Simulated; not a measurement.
Q: AlB₂ in space group P6/mmm (No. 191; Al on 1a, B on 2d) is relaxed with PBEsol (plane waves, PAW). What lattice parameters of the conventional cell result?

A: a = 2.998 Å, c = 3.263 Å.

Q: Is it a metal or does it have a gap at this level?

A: No gap at this level.

The cell was relaxed with PBEsol under the symmetry of its start.

Potentials: the earlier of the program's two PAW sets. The files were generated under PBE; for other functionals the program regenerates the frozen cores, and for LDA and PBEsol the local potential too.
